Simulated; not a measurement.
Q: Name crystals whose computed values (the unnamed program at the PBE level (PAW)) fall in these windows: B₀ by P(V) fit (GPa) 46 to 62; gap (eV) 0.79 to 1.0; electron conductivity mass (mₑ) 0.30 to 0.41.

A: 

| crystal | B₀ by P(V) fit (GPa) | gap (eV) | electron conductivity mass (mₑ) |
|---|---|---|---|
| LiBeSb, P6_3mc (Li on 2a, Be on 2b, Sb on 2b) | 56.0 | 0.89 | 0.37 |
Others may fit too.

Standing as an ambient phase not checked: LiBeSb, P6_3mc (Li on 2a, Be on 2b, Sb on 2b). The cell was relaxed under the symmetry of its start. Spin–orbit coupling is left out wherever it is not named.

Potentials: the later of the program's two PAW sets.
